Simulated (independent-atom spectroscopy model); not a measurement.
Simulated ion backscattering from a thin film (Rutherford cross sections with L'Ecuyer screening, mean atomic weights, no energy loss or resonances); ideal resolution, and atoms about as light as the ion give no peak. Conditions: 2 MeV ⁴He ions, scattering angle 170°.

Question: Every element of the compound shows at least one peak. Which elements are present, and in what ratio?

```tsv
energy (keV)	relative intensity
623	2.1
1504	100.0
```

In this model the signal per atom, relative to the largest, is 0.0621 for the peak at 623, 1.00 for the peak at 1504.

Answer: Fe₃N. Assignments: 623 N, 1504 Fe. Intensity over signal per atom gives N 2.1/0.0621 ≈ 33, Fe 100.0/1.00 ≈ 100, in the ratio 1 : 3.
